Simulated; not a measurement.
Input file of a DFT run on RaPdSi3 with the program:

```yaml
crystal:
  lattice:
    - [-2.2386844257, 2.2386844257, 5.2514842146]
    - [2.2386844257, -2.2386844257, 5.2514842146]
    - [2.2386844257, 2.2386844257, -5.2514842146]
  atoms:
    - { symbol: Ra, position: [0.6163786592, 0.6163786592, 0.0] }
    - { symbol: Pd, position: [0.265076314, 0.265076314, 0.0] }
    - { symbol: Si, position: [-0.0040706354, -0.0040706354, 0.0] }
    - { symbol: Si, position: [0.369657821, 0.869657821, 0.5] }
    - { symbol: Si, position: [0.869657821, 0.369657821, 0.5] }
basis:
  ecutwfc: 600
  ecutrho_ratio: 5
kpoints:
  mp_grid: { grid: [8, 8, 8] }
hamiltonian:
  xc: pbe
scf:
  occupations: { method: gaussian, width: 0.05 }
output:
  forces: true
  stress: true
  eigenvalues: true
relax:
  f_tol: 0.01
  max_steps: 40
  cell: { stress_tol: 0.1, fix: [volume] }
```

Launched as:
```sh
dft run input.yaml --threads 8 --pin off --max-ram 12288MiB --backend cpu --events-out ev --progress --plain --runs-dir out
```

This is a trial structure made by placing the elements on a prototype's sites, so it needn't be the stable form.

Q: About how long does the run take on 8 threads of Arm Neoverse N1, on a shared host, and how much memory does it need?

A: About 28 s, with a peak of 1 GiB.

The output:

```
Pseudopotentials: kind: paw
Pseudopotential: Ra, paw, valence charge 20, recommended cutoff 540 eV (normal), Ra.paw
Pseudopotential: Pd, paw, valence charge 18, recommended cutoff 420 eV (normal), Pd.paw
Pseudopotential: Si, paw, valence charge 4, recommended cutoff 420 eV (normal), Si.paw
Crystal: 5 atoms, lattice volume = 105.276 Å³
Basis set: ecut = 600 eV, 3509 PW (Γ), exchange–correlation on 120×120×120 points (8 copies of the dense FFT grid, shifted against one another)
Bands: 30, of which v1, the nominal top of the filled ones, is band 25 counted from 1 (24 counted from 0)
Symmetry: 8 space group operations
Space group: I4mm (ITA 107), of the structure as read, at distance tolerance 4.7e-5 Å
k-points: 59 of 512 (time reversal used)
Initial density: superposition of atomic densities (chi_scale 0.1, normalization cell, long waves kept (reshape's long-wave potential 0.00 eV rms))
Initial wavefunctions: pseudopotential atomic-orbital guess
Functional: x = pbe(κ = 0.804, μ = 0.21951), c = pbe(β = 0.06672)
```

```
SCF iter   1: F=—  HF=-24268.136485 eV  |F-HF|=—  |Δ(HF+E_count)|=         —  Δρ=3.70e-1  dr2=3.08e2
SCF iter   2: F=—  HF=-24242.166114 eV  |F-HF|=—  |Δ(HF+E_count)|=    2.60e1  Δρ=6.64e-2  dr2=1.18e1
SCF iter   3: F=—  HF=-24240.851358 eV  |F-HF|=—  |Δ(HF+E_count)|=    1.31e0  Δρ=2.45e-2  dr2=1.87e0
SCF iter   4: F=—  HF=-24240.404328 eV  |F-HF|=—  |Δ(HF+E_count)|=   4.47e-1  Δρ=6.14e-3  dr2=3.60e-2
SCF iter   5: F=—  HF=-24240.400075 eV  |F-HF|=—  |Δ(HF+E_count)|=   4.25e-3  Δρ=2.19e-3  dr2=1.22e-2
SCF iter   6: F=—  HF=-24240.396223 eV  |F-HF|=—  |Δ(HF+E_count)|=   3.85e-3  Δρ=5.57e-4  dr2=4.41e-4
SCF iter   7: F=—  HF=-24240.396242 eV  |F-HF|=—  |Δ(HF+E_count)|=   1.89e-5  Δρ=1.05e-4  dr2=1.65e-5
SCF iter   8: F=—  HF=-24240.396196 eV  |F-HF|=—  |Δ(HF+E_count)|=   4.55e-5  Δρ=3.02e-5  dr2=1.89e-6
SCF iter   9: F=—  HF=-24240.396196 eV  |F-HF|=—  |Δ(HF+E_count)|=   1.64e-7  Δρ=1.09e-5  dr2=3.62e-7
SCF iter  10: F=-24240.396196 eV  HF=-24240.396196 eV  |F-HF|=6.13e-9  |Δ(HF+E_count)|=   5.62e-8  Δρ=2.37e-6  dr2=9.30e-9
...
SCF 1 converged in 10 iterations: F = -24240.396196 eV  dr2 = 9.30e-9
SCF 2 converged in 6 iterations: F = -24240.396216 eV  dr2 = 2.24e-9
...
SCF iter   3: F=—  HF=-24240.396216 eV  |F-HF|=—  |Δ(HF+E_count)|=  1.64e-10  Δρ=5.38e-7  dr2=5.79e-10
SCF iter   4: F=—  HF=-24240.396216 eV  |F-HF|=—  |Δ(HF+E_count)|=  4.00e-11  Δρ=5.10e-7  dr2=3.83e-10
SCF iter   5: F=-24240.396216 eV  HF=-24240.396216 eV  |F-HF|=1.82e-11  |Δ(HF+E_count)|=  4.73e-11  Δρ=2.08e-7  dr2=2.49e-11
SCF 3 converged in 5 iterations: F = -24240.396216 eV  dr2 = 2.49e-11
```

```
SCF converged after 5 iterations
Free energy (F): -24240.396216 eV
E sigma→0 (E₀):  -24240.394783 eV
Entropy (-TS):   -0.002867 eV (-0.573 meV/atom)
Fermi energy:    11.757371 eV
--- Per-component energies (eV) ---
  E_band       = -735.676233
  E_kinetic    = 960.510015
  E_local      = -5899.876849  (includes V_loc(G=0)·N_el)
  E_nonlocal   = 777.130206
  E_hartree    = 2366.820318
  E_xc         = -934.994908
  E_vxc        = -549.906816  (∫ρ·V_xc dr)
  E_paw        = -16715.120780  (= ΣΔE_a)
  E_vpaw       = -757.173903  (= ΣTr[D̂ρ^β])
  E_aug_tail   = 0.000244  (compensation charges beyond the density's cutoff)
  E_ewald      = -4794.861595
  E_smearing   = -0.002867  (= −TS)
--- Forces (eV/Å), atoms counted from 1 ---
  atom   1  Ra     0.00000000     0.00000000    -0.00213989
  atom   2  Pd     0.00000000     0.00000000     0.00645584
  atom   3  Si     0.00000000     0.00000000    -0.00423683
  atom   4  Si     0.00000000     0.00000000    -0.00003991
  atom   5  Si     0.00000000     0.00000000    -0.00003991
--- Stress (GPa, compression-positive) ---
       -0.006328       0.000000       0.000000
        0.000000      -0.006328       0.000000
        0.000000       0.000000       0.014856
  P = ⅓ Tr σ = 0.0007 GPa (0.007 kbar)
--- Band table (eV; the first three rows and the last of 59) ---
  k-point 0: bands = ["-73.1756", "-51.1379", "-51.1338", "-51.1338", "-51.1273", "-51.1237", "-38.9344", "-38.9344", "-38.8224", "-17.2196", "0.3564", "0.9456", "0.9456", "0.9849", "5.5190", "6.1715", "7.1676", "7.1676", "8.4095", "8.8813", "8.9124", "8.9980", "9.5660", "9.5660", "12.6946", "12.7678", "12.7678", "13.0293", "16.0088", "16.0088"]
  k-point 1: bands = ["-73.1756", "-51.1379", "-51.1338", "-51.1338", "-51.1273", "-51.1237", "-38.9344", "-38.9344", "-38.8224", "-17.2147", "0.3364", "0.5970", "0.8618", "1.5600", "5.0997", "5.9001", "7.1744", "7.3289", "8.3383", "8.8102", "8.9872", "9.2121", "9.9673", "10.2538", "11.4326", "11.7082", "13.2901", "14.0435", "14.8551", "15.9475"]
  k-point 2: bands = ["-73.1756", "-51.1379", "-51.1338", "-51.1338", "-51.1273", "-51.1237", "-38.9346", "-38.9346", "-38.8223", "-17.2031", "0.2327", "0.5637", "0.6699", "2.2615", "4.4220", "5.3739", "7.3888", "7.6378", "8.0752", "8.6318", "8.9795", "8.9963", "9.9046", "10.8955", "10.9523", "12.0464", "13.6503", "14.2623", "15.4816", "16.0968"]
  k-point 58: bands = ["-73.1756", "-51.1379", "-51.1338", "-51.1338", "-51.1273", "-51.1237", "-38.9344", "-38.9344", "-38.8224", "-17.2178", "-0.5491", "0.9187", "0.9187", "2.7295", "5.0832", "5.3732", "7.3975", "7.3975", "7.8474", "8.4260", "9.3279", "9.4635", "9.4635", "11.2599", "13.2785", "13.3069", "13.3069", "13.8349", "14.4019", "14.4746"]
--- Relaxed structure (2 steps of the walk, 2 accepted, 1 SCFs on fresh bases) ---
  F+E_penalty+E_count = -24240.39621599 eV   max|allowed force component| = 6.456e-3 eV/Å   (the final SCF, on the basis selected at the relaxed cell)
  cell:  # Å, volume = 105.2756 Å³
    - [-2.23857, 2.23857, 5.25201]
    - [2.23857, -2.23857, 5.25201]
    - [2.23857, 2.23857, -5.25201]
  atoms:
    - { symbol: Ra, position: [0.61643, 0.61643, 0.00000] }
    - { symbol: Pd, position: [0.26519, 0.26519, 0.00000] }
    - { symbol: Si, position: [-0.00417, -0.00417, 0.00000] }
    - { symbol: Si, position: [0.36963, 0.86963, 0.5] }
    - { symbol: Si, position: [0.86963, 0.36963, 0.5] }
```

In short (PBE): energy lowered by 0.0 meV/atom, pressure 0.0 GPa, gap on the mesh zero (metallic).

Scalar-relativistic only: spin–orbit splittings of the heavy atoms' levels are missing.
